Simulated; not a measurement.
# Sb started on a C site in 4H-SiC, 96 atoms, charge +1

Method: DFT, PBEsol, PAW, plane waves.

Command:

```sh
dft run in.yaml --threads 2 --pin off --max-ram 20900MiB --runs-dir r --events-out ev --progress --plain --backend cuda --devices 0, --max-vram 18GiB
```

The input less its lattice and atoms:

```yaml
crystal:
  symmetry: { detect: false }
kpoints:
  mp_grid: { grid: [1, 1, 1], shift: [0.25, 0.25, 0.25] }
hamiltonian:
  xc: pbesol
total_charge: 1
scf:
  occupations: { method: fermi_dirac, width: 0.01 }
relax:
  f_tol: 0.03
  max_steps: 80
  escape_saddle: false
  adjacent_minimum: "off"
output:
  forces: true
  eigenvalues: true
  populations: true
  charged_corrections: { epsilon: 9.7 }
```

Start:

```
Si C Sb
1.0
     9.23420    0.00000    0.00000
     0.00000   10.66274    0.00000
     0.00000    0.00000   10.07595
Si C Sb
48 47 1
Direct
  0.00324 0.99947 0.50159
  0.33535 0.99822 0.49921
  0.16926 0.24942 0.49812
  0.00006 0.50244 0.50006
  0.66256 0.00044 0.50053
  0.49973 0.25108 0.50081
  0.33172 0.50007 0.49965
  0.16709 0.74809 0.50184
  0.83656 0.25079 0.50064
  0.66189 0.49711 0.50064
  0.50327 0.74977 0.49976
  0.83253 0.75097 0.49857
  0.99793 0.16659 0.24711
  0.33469 0.16802 0.25259
  0.16720 0.41623 0.25137
  0.99938 0.66501 0.25138
  0.66781 0.16905 0.25267
  0.50175 0.41880 0.25187
  0.33355 0.66724 0.24931
  0.16548 0.91774 0.25143
  0.83439 0.41590 0.24983
  0.66839 0.66338 0.25039
  0.49954 0.91274 0.25064
  0.83518 0.91940 0.24822
  0.16462 0.08511 0.74858
  0.99964 0.33143 0.74995
  0.50449 0.08067 0.75196
  0.33551 0.33073 0.74926
  0.16706 0.58510 0.75162
  0.00171 0.83400 0.74845
  0.83239 0.08321 0.75013
  0.66347 0.33466 0.74606
  0.50218 0.58276 0.75175
  0.33116 0.83483 0.75271
  0.83436 0.58311 0.74731
  0.66998 0.83257 0.74985
  0.99780 0.00052 0.00016
  0.32844 0.99808 0.99877
  0.16355 0.25036 0.99772
  0.00012 0.50064 0.00121
  0.66668 0.99858 0.99538
  0.50219 0.25261 0.00049
  0.33468 0.49805 0.99998
  0.16405 0.75122 0.00060
  0.83366 0.25011 0.99923
  0.66675 0.50331 0.99943
  0.50136 0.75153 0.99976
  0.83242 0.74990 0.00086
  0.99981 0.99862 0.18693
  0.33313 0.00112 0.18187
  0.16593 0.25046 0.19031
  0.99798 0.50277 0.18552
  0.67130 0.00084 0.18661
  0.50306 0.25318 0.18800
  0.33322 0.49785 0.18432
  0.16742 0.75099 0.18876
  0.82724 0.25063 0.18451
  0.66829 0.50390 0.18528
  0.49954 0.75039 0.18656
  0.83262 0.74763 0.18702
  0.99843 0.99683 0.68580
  0.33195 0.00121 0.68633
  0.16655 0.24913 0.68939
  0.00124 0.49948 0.68484
  0.66726 0.00015 0.68754
  0.49693 0.25266 0.68839
  0.33381 0.50262 0.68590
  0.16744 0.74968 0.68627
  0.83606 0.24814 0.69042
  0.66808 0.49765 0.68927
  0.49991 0.75012 0.68729
  0.83019 0.74814 0.68833
  0.00194 0.16704 0.43665
  0.33261 0.16634 0.43792
  0.16630 0.41523 0.43521
  0.99960 0.66547 0.44333
  0.66795 0.16619 0.44035
  0.33293 0.66573 0.43324
  0.16760 0.91577 0.43786
  0.82930 0.41622 0.43685
  0.66931 0.66514 0.43635
  0.49769 0.91794 0.43580
  0.83100 0.91632 0.43523
  0.16728 0.08741 0.93999
  0.00078 0.33697 0.94032
  0.49797 0.08211 0.94180
  0.33471 0.33402 0.93711
  0.17040 0.57944 0.93698
  0.00054 0.83677 0.93511
  0.83679 0.08323 0.93898
  0.66516 0.33041 0.93613
  0.50032 0.58610 0.93592
  0.33001 0.83303 0.93976
  0.83298 0.58677 0.93778
  0.66801 0.83211 0.93673
  0.50068 0.41737 0.43601
```

Steps:

```csv
step,energy less the first (eV),largest force component (eV/Å)
start,0.000,24.925
1,-12.351,10.015
2,-17.547,1.913
3,-17.892,0.212
4,-17.892,0.153
5,-17.895,0.015
6,-17.895,0.015
```

End:

```
Si C Sb
1.0
     9.23420    0.00000    0.00000
     0.00000   10.66274    0.00000
     0.00000    0.00000   10.07595
Si C Sb
48 47 1
Direct
  0.00018 0.00332 0.50034
  0.32974 0.99397 0.49978
  0.16701 0.24962 0.50006
  0.00039 0.49938 0.49931
  0.67075 0.99409 0.49980
  0.50026 0.21178 0.51431
  0.29838 0.51958 0.51449
  0.16205 0.75480 0.49997
  0.83363 0.24985 0.50013
  0.70153 0.51945 0.51440
  0.50027 0.75068 0.50023
  0.83835 0.75472 0.49996
  0.00006 0.16738 0.25016
  0.33339 0.16492 0.24849
  0.16653 0.41728 0.24842
  0.00007 0.66690 0.24972
  0.66680 0.16502 0.24841
  0.50005 0.41677 0.20608
  0.33192 0.66772 0.24837
  0.16546 0.91714 0.24988
  0.83361 0.41737 0.24855
  0.66818 0.66772 0.24846
  0.50006 0.91616 0.25001
  0.83464 0.91712 0.24984
  0.16691 0.08337 0.75038
  0.00006 0.33351 0.75027
  0.50001 0.07731 0.75402
  0.33182 0.33249 0.75013
  0.16195 0.58635 0.75421
  0.00001 0.83556 0.75077
  0.83312 0.08342 0.75040
  0.66817 0.33256 0.75014
  0.49999 0.58516 0.75050
  0.33261 0.83255 0.75058
  0.83797 0.58627 0.75420
  0.66740 0.83254 0.75057
  0.00002 0.00134 0.99996
  0.33251 0.99823 0.00061
  0.16688 0.25006 0.00001
  0.99999 0.50022 0.00119
  0.66748 0.99828 0.00063
  0.49999 0.24540 0.99298
  0.32939 0.50236 0.99302
  0.16531 0.75138 0.00062
  0.83318 0.25011 0.00003
  0.67055 0.50229 0.99303
  0.50001 0.74979 0.00014
  0.83472 0.75139 0.00059
  0.00008 0.00122 0.18706
  0.33306 0.99868 0.18746
  0.16733 0.25030 0.18799
  0.00005 0.50029 0.18758
  0.66715 0.99871 0.18749
  0.50015 0.24439 0.17833
  0.32823 0.50310 0.17808
  0.16576 0.75091 0.18732
  0.83289 0.25038 0.18801
  0.67198 0.50303 0.17826
  0.50009 0.74947 0.18799
  0.83443 0.75088 0.18729
  0.99992 0.00150 0.68754
  0.33250 0.99848 0.68723
  0.16651 0.24999 0.68687
  0.00001 0.50006 0.68691
  0.66741 0.99850 0.68723
  0.49995 0.24425 0.69557
  0.32838 0.50287 0.69567
  0.16526 0.75112 0.68735
  0.83341 0.25006 0.68690
  0.67141 0.50289 0.69567
  0.49995 0.75018 0.68703
  0.83461 0.75105 0.68736
  0.00009 0.16876 0.43772
  0.32876 0.15810 0.43745
  0.16169 0.41629 0.43694
  0.00031 0.66575 0.43791
  0.67179 0.15843 0.43738
  0.32807 0.67495 0.43740
  0.16226 0.91759 0.43739
  0.83873 0.41674 0.43723
  0.67222 0.67494 0.43744
  0.50021 0.91600 0.43801
  0.83804 0.91747 0.43736
  0.16731 0.08366 0.93820
  0.00003 0.33363 0.93838
  0.50000 0.07805 0.93841
  0.33312 0.33330 0.93693
  0.16250 0.58591 0.93837
  0.00003 0.83530 0.93812
  0.83275 0.08369 0.93823
  0.66691 0.33326 0.93693
  0.50002 0.58376 0.93699
  0.33290 0.83217 0.93824
  0.83743 0.58586 0.93831
  0.66714 0.83221 0.93825
  0.49989 0.41564 0.43644
```

Self-consistency was reached.

Time: 29 s of wall time on one NVIDIA H100 with 2 processor threads, on a host shared with other runs; peak host memory 1.5 GiB.

(1) How much energy did the relaxation gain, and which atom moved most?

The one k point has no symmetry partners, which can distort the end along one axis.

Results:

(1) 17.90 eV in 6 steps, from a start with small random displacements; atom 18 (Si) moved 0.46 Å, the median atom 0.04 Å (drift of the whole cell removed).
